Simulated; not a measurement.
Li₂O (anti-fluorite, Fm-3m) at seven volumes, PBE (plane waves, PAW), scaled uniformly. One row is withheld.

```csv
V (Å³/atom),P (GPa),gap on the k-mesh (eV)
7.507,?,?
7.755,5.54,5.10
8.002,2.57,5.04
8.250,0.01,4.98
8.497,-2.21,4.92
8.745,-4.13,4.82
8.992,-5.79,4.63
```

Question: Fit the shown pressures and predict the withheld one.

Answer: P = (3/2)B₀(x^(7/2) − x^(5/2))[1 + (3/4)(B′ − 4)(x − 1)] with x = (V₀/V)^(2/3). Least squares on the six rows gives V₀ = 8.251 Å³/atom, B₀ = 79.4 GPa, B′ = 3.84. At V = 7.507, x = 1.0650 and P = 8.99 GPa. The run itself gave 8.98 GPa.

Question: Do the same for the gap.

Answer: A parabola in y = ln(V/V₀) gives E_g = 5.00 + (-2.5)y + (-18)y² eV; at y = -0.0945 that is 5.08 eV. The run gave 5.17 eV, so one smooth curve does not hold; the edges may move to other bands or points.

Symmetry was held in the PBE relaxation.

Potentials: the later of the program's two PAW sets.
